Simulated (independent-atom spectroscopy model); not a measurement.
## X-ray reflectivity of InP / AlAs / Si₃N₄ / ZrO₂ / Si

Calculated: specular X-ray reflectivity by Parratt recursion with Névot-Croce roughness and Henke factors; no beam divergence or background; θ is the grazing angle of incidence, not 2θ. Photon energy 10000 eV; layers from the top.

```csv
layer,density (g/cm³),thickness (nm),roughness of its top (nm)
InP,4.28,4.45,0.71
AlAs,3.33,10.4,0.21
Si₃N₄,2.73,2.13,0.68
ZrO₂,5.06,29.4,0.55
Si,2.33,substrate,0.87
```

(θ (°), log₁₀ R): (0.070, -0.02), (0.090, -0.02), (0.110, -0.03), (0.130, -0.03), (0.150, -0.04), (0.170, -0.05), (0.190, -0.07), (0.210, -0.12), (0.230, -0.35), (0.250, -0.35), (0.270, -0.73), (0.290, -0.84), (0.310, -0.94), (0.330, -2.13), (0.350, -1.67), (0.370, -2.19), (0.390, -2.26), (0.410, -1.65), (0.430, -1.85), (0.450, -2.16), (0.470, -1.85), (0.490, -1.90), (0.510, -2.47), (0.530, -2.95), (0.550, -2.66), (0.570, -3.18), (0.590, -3.50), (0.610, -2.69), (0.630, -2.68), (0.650, -3.06), (0.670, -3.04), (0.690, -2.85), (0.710, -3.05), (0.730, -3.85), (0.750, -4.63), (0.770, -4.19), (0.790, -7.18), (0.810, -3.89), (0.830, -3.50), (0.850, -3.63), (0.870, -4.11), (0.890, -4.11), (0.910, -3.98), (0.930, -4.39), (0.950, -5.25), (0.970, -4.42), (0.990, -4.37), (1.010, -4.46), (1.030, -4.08), (1.050, -3.88), (1.070, -4.00), (1.090, -4.35), (1.110, -4.52), (1.130, -4.49), (1.150, -4.86), (1.170, -5.56), (1.190, -4.76), (1.210, -4.53), (1.230, -4.59), (1.250, -4.59)

The reflectivity stays below one half from 0.23° on. Away from its ends the grid shows 13 minima deeper than 0.02 in log₁₀ R, and log₁₀ R is -4.6 at 1.25°. Above the critical angle this step would barely resolve the fastest fringes.
